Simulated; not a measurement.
A distorted cell of NbN (rock salt):

```
NbN
1.0
    0.00000     2.19001     2.19001
    2.19001     0.00000     2.19001
    2.19001     2.19001     0.00000
N Nb
1 1
Cartesian
  0.00000   0.00000   0.00000
  2.50114   2.50114   2.19001
```

The numbers are results of PBEsol (plane waves to 420 eV, PAW, scalar-relativistic), not measurements. k mesh 15×15×15 (Γ-centred), Fermi-Dirac smearing 0.05 eV. E stands for the smeared free energy. Stress and pressure are positive under compression. With partly filled bands, energies and forces of such displacements shift with the k mesh and the smearing. NbN is run without spin polarisation. NbN was relaxed with its symmetry unable to fall. The PAW data are the program's earlier set. This is a high-temperature form of NbN.

Question: Predict the force on every atom, in eV/Å.

Answer: 
| atom | Fx | Fy | Fz |
|---|---|---|---|
| N1 | 3.332 | 3.332 | 0.000 |
| Nb2 | -3.332 | -3.332 | 0.000 |

Question: Give the stress tensor in GPa and the pressure.

Answer: 
```
   42.3    -14.4      0.0
  -14.4     42.3      0.0
    0.0      0.0      4.2
```
The pressure, a third of the trace, is 29.6 GPa.

Question: In it atom 2 sits (0.311, 0.311, 0.000) Å away from its relaxed site. What is its energy relative to the relaxed cell?

Answer: 944 meV/cell.

(For displaced atoms, the force is minus the slope of the energy, and its curvature is a force constant, which sets phonon frequencies.)
